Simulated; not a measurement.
Monolayer Ba2N (1T M2X-type, P-3m1 in the vacuum cell, 3 atoms) under equal strain ε along x and y, atoms relaxed, r²SCAN+D4 in a plane-wave PAW code. Strained cells keep size and symmetry, so buckling is not allowed; words on stability below refer to the unstrained layer.

| ε (%) | tension xx (N/m) |
|---|---|
| -4 | ? |
| -2 | -0.98 |
| 0 | 0.00 |
| 2 | 0.87 |
| 4 | 1.61 |

Q: Fit the shown tensions and predict the withheld one.

A: A parabola gives σ = 0.00 + 46.2ε + (-150)ε² N/m, whose slope estimates C11 + C12. At ε = -0.04 that is -2.09 N/m. The run itself gave -2.13 N/m.

The layer was typed in or built on a layer type; whether it exists free-standing was not checked. Symmetry was held in the r²SCAN+D4 relaxation; its stability against distortions is not shown here. Scalar-relativistic: spin–orbit coupling is off unless named, which matters more the heavier the elements.

Potentials: the later of the program's two PAW sets.
